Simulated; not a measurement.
With PBEsol in a plane-wave PAW code, AlN in the rock salt structure (Fm-3m) relaxes to a = 4.045 Å. Al has 6 nearest neighbours from 2.02 Å (octahedral); N has 6 nearest neighbours from 2.02 Å (octahedral). Its formation energy from the elements is -1.36 eV/atom, with no fitted shifts.

It is gapped at this level: 4.55 eV (indirect). The valence maximum lies at Γ and the conduction minimum at X (3 equivalent valleys). HSE06 on the same cell gives 6.02 eV. The electron mass is 0.33, 0.33, 0.58 mₑ (principal values).

An equation-of-state fit gives a bulk modulus of 263 GPa. The relaxed-ion elastic constants in GPa are C11 = 453, C12 = 168, C44 = 312. The elastic constants imply a Debye temperature near 1210 K. Perturbation theory gives ε∞ = 5.17. Letting the ions move raises it to ε0 = 18.4. Born charges are Al +2.97, N -2.97 e. The phonon dispersion is stable (no imaginary branch). Without the LO–TO term the highest mode at Γ lies at 463 cm⁻¹.

This is a known high-pressure phase of the composition, computed here at zero pressure and temperature. Symmetry was held in the PBEsol relaxation. The references are the lowest solids computed at this level, not always the standard phases (solids in place of the gases).

Potentials: the later of the program's two PAW sets.
